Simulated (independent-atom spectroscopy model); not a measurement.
**ThB₄: X-ray fluorescence**

Material: ThB₄, density 8.413 g/cm³ (from a DFT-relaxed cell). Calculated with the Sherman equation for a thick sample under monochromatic light: primary fluorescence only, ideal detector. Only a fixed set of main lines is modelled (Kα, Kβ; from Sc Lℓ, Lη, Lα, Lβ1-4,6,15, Lγ1-3; from Gd Mα and Mβ, which are rough), and Siegbahn partners within 80 eV are merged at their weighted mean. Lines under 1 keV or 0.3 % are left out.

Conditions: 59.54 keV photons, incidence 30°, take-off 60° from the surface.

| energy (keV) | assignment | relative intensity | depth (μm) |
| --- | --- | --- | --- |
| 2.996 | Th Mα1,2 | 2.6 | 1.6 |
| 3.147 | Th Mβ | 2.0 | 1.8 |
| 11.118 | Th Lℓ | 4.4 | 8.6 |
| 12.809 | Th Lα2 | 10.2 | 12 |
| 12.968 | Th Lα1 | 92.4 | 12 |
| 14.511 | Th Lη | 2.2 | 16 |
| 14.970 | Th Lβ6 | 2.1 | 17 |
| 15.619 | Th Lβ2,15 | 31.4 | 18 |
| 15.641 | Th Lβ4 | 15.0 | 18 |
| 16.202 | Th Lβ1 | 100.0 | 20 |
| 16.426 | Th Lβ3 | 7.4 | 9.8 |
| 18.980 | Th Lγ1 | 15.6 | 14 |
| 19.304 | Th Lγ2 | 3.2 | 14 |
| 19.505 | Th Lγ3 | 3.4 | 15 |

The depth is the 1/e sampling depth of each line in this geometry.

No peak is listed for B: its lines are not excited, lie outside the range or fall under the cut.
